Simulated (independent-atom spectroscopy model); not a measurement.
Electron backscattering and penetration of AlAu₂

Material: AlAu₂, density 14.166 g/cm³ (from a DFT-relaxed cell). Simulated by single-scattering Monte Carlo in a thick homogeneous target (6000 tracks per energy, so values carry statistical noise): Dirac partial-wave elastic cross sections of free atoms and continuous slowing down by the Joy-Luo formula, without straggling or secondary electrons. Tracks are followed down to 3 % of the beam energy or 100 eV, whichever is larger.

Beam tilt 70° from the normal.

| beam (keV) | backscatter coefficient | mean exit energy / beam energy | depth holding 99 % of tracks (nm) | median deposition depth (nm) | radius holding 90 % of exits (nm) |
| --- | --- | --- | --- | --- | --- |
| 5 | 0.66 | 0.82 | 78 | 17 | 43 |
| 7 | 0.67 | 0.83 | 130 | 29 | 69 |
| 50 | 0.71 | 0.87 | 2700 | 680 | 1400 |

Run: 1.0 s of CPU time on 1 thread of Intel(R) Xeon(R) Processor @ 2.60GHz (shared host), peak memory 0.87 GiB.
